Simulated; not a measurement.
## A decomposition energy, worked out: B4Pd

These are results of DFT PBE, scalar-relativistic, plane waves, PAW, not measurements. All cells share a 420 eV cutoff and Γ-centred k meshes spaced at most about 0.3 Å⁻¹ (about 0.25 or finer for metals, 2π included). No spin polarisation.

Energies over the elements count from the elements' standard structures at the same level, with no fitted energy shifts.

These are static total energies at zero pressure.

A trial structure of B4Pd (reached from: random cell; relaxed: space group P-6m2 (No. 187), a = 2.923 Å, c = 6.196 Å) has a formation energy of 0.443 eV/atom. It holds B–B nets (shortest 1.59 Å). At its composition the lowest mixture among the elements and 6 reference phases computed alike (others may be missing) consists of these:

```json
{"phase": "B (solid)", "source": "element", "ΔE_f (eV/atom)": "0.000"}
{"phase": "BPd2 (Pnnm)", "source": "COD", "ΔE_f (eV/atom)": "-0.275"}
```

Problem. Write the balanced decomposition and find its energy per atom, per formula unit and per mole of formula units.

Solution. Balancing B and Pd gives 2 B4Pd → 7 B + BPd2. The left side holds 10 atoms, and the products take 7/10 (B) and 3/10 (BPd2) of them. The mixture therefore lies at 7/10 × (0.000) + 3/10 × (-0.275) = -0.083 eV/atom. The reaction energy is -0.083 − (0.443) = -0.526 eV/atom. Times 5 atoms that is -2.630 eV per B4Pd, and times 96.485 it is -254 kJ per mole of B4Pd. Decomposition is downhill, so the trial structure is unstable against this mixture.
